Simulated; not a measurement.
ZrCl4 in space group P2/c (No. 13; Zr on 2e, Cl on 4g, Cl on 4g) is relaxed with LDA in a plane-wave PAW code. What lattice parameters of the conventional cell result?

a = 6.144 Å, b = 7.147 Å, c = 6.075 Å, β = 109.2°.

Give the free coordinates with the occupied sites.

In one choice of origin and axes:

| atom | site | symmetry | x | y | z |
|---|---|---|---|---|---|
| Zr | 2e | 2 | 0.0000 | 0.1690 | 0.2500 |
| Cl | 4g | 1 | 0.7371 | 0.3730 | 0.0095 |
| Cl | 4g | 1 | 0.2346 | 0.1106 | 0.9960 |

Is it a metal or does it have a gap at this level?

A gap of 3.34 eV, indirect.

The workflow started from a Materials Project entry (that database holds measured and hypothetical structures alike); the Crystallography Open Database files this formula in space group No. 13, but the cells were not matched. Its standing as an ambient phase is unchecked. Symmetry was held in the LDA relaxation; its stability against distortions is not shown here. No spin polarisation was allowed. A crystal of weakly bound chains computed without a dispersion correction: the cell and the soft elastic constants depend strongly on that. Scalar-relativistic: spin–orbit coupling is off unless named, which matters more the heavier the elements.

Potentials: the earlier of the program's two PAW sets. The files were generated under PBE; for other functionals the program regenerates the frozen cores, and for LDA and PBEsol the local potential too.
